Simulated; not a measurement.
Input:

Starting cell, hypothetical MoTe2 (fluorite type, space group Fm-3m):

```
CELL_PARAMETERS angstrom
      0.00000     3.28038     3.28038
      3.28038     0.00000     3.28038
      3.28038     3.28038     0.00000
ATOMIC_POSITIONS crystal
  Mo 0.00000 0.00000 0.00000
  Te 0.25000 0.25000 0.25000
  Te 0.75000 0.75000 0.75000
```

In this cell atom 1 (Mo, nearest neighbour Te at 2.841 Å; its periodic images, 4.6 Å or more away, move with it) is moved by s along Cartesian z, unit vector (0.000, 0.000, 1.000); all other atoms and the cell stay fixed.

Method: PBEsol (plane waves to 420 eV, PAW, scalar-relativistic). k mesh 10×10×10 (Γ-centred), Fermi-Dirac smearing 0.05 eV. Energies are smeared free energies. With partly filled bands, energies and forces of such displacements shift with the k mesh and the smearing. MoTe2 is run without spin polarisation. MoTe2 was placed on the fluorite prototype; in this space group it isn't among the measured cells at hand, so it is a hypothetical phase, unless it forms under other conditions. MoTe2 was relaxed with its symmetry unable to fall. Spin-orbit coupling is left out, though Te is heavy. The zero of ΔE is the undisplaced structure.

The scan covers s from -0.280 to 0.280 Å in 11 points.

Question: Is this a single well or a double well?

Answer: A single well with its minimum at or next to zero displacement.

Question: Is the energy the same for equal positive and negative displacements?

Answer: Even: the same for both signs. With its periodic images moving along, the atom's site symmetry in this cell is m-3m.

Question: What force acts on the atom along the line at s = -0.280 Å?

Answer: 1.83 eV/Å.

Question: What is the energy change at s = 0.280 Å?

Answer: 229 meV/cell.

Question: What is the force constant k = d²E/ds² of this move at s = 0?

Answer: 4.85 eV/Å².

(A displaced cell: forces are minus the slopes of the energy, force constants its curvatures, and phonons follow from these.)
